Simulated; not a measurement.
# From formation energies to a reaction energy: Na3ScTe

These are results of DFT PBE, scalar-relativistic, plane waves, PAW, not measurements. Settings: cutoff 420 eV, Γ-centred meshes spaced at most about 0.3 Å⁻¹, and about 0.25 Å⁻¹ or finer for metals (2π included), Gaussian smearing. Spin is collinear in cells that carry moments; the others ran without spin or lost their moments.

Formation energies are uncorrected and refer to the elements' standard structures at the same level.

All energies are static (0 K, no zero-point motion). These runs have no spin–orbit coupling, which can matter for Te. The reference form of Te is held partly by dispersion forces, which this level lacks. Another magnetic order may lie lower.

A trial structure of Na3ScTe (reached from: LuRu3C type (Pm-3m) distorted into a subgroup; relaxed: space group P4mm (No. 99), a = 4.209 Å, c = 9.009 Å) has a formation energy of -0.198 eV/atom. At its composition the lowest mixture among the elements and 9 reference phases computed alike (others may be missing) consists of these:

| phase | source | ΔE_f (eV/atom) |
| --- | --- | --- |
| Na (solid) | element | -0.001 |
| Sc (solid) | element | 0.000 |
| Na2Te (Fm-3m) | COD | -0.940 |

The lowest database cell of Na (-0.001) lies slightly below the reference, hence the non-zero entry.

Task: Write the balanced decomposition and find its energy per atom, per formula unit and per mole of formula units.

Result: Balancing Na, Sc and Te gives Na3ScTe → Na + Sc + Na2Te. The left side holds 5 atoms, and the products take 1/5 (Na), 1/5 (Sc) and 3/5 (Na2Te) of them. The mixture therefore lies at 1/5 × (-0.001) + 1/5 × (0.000) + 3/5 × (-0.940) = -0.564 eV/atom. The reaction energy is -0.564 − (-0.198) = -0.366 eV/atom. Times 5 atoms that is -1.830 eV per Na3ScTe, and times 96.485 it is -177 kJ per mole of Na3ScTe. Decomposition is downhill, so the trial structure is unstable against this mixture.
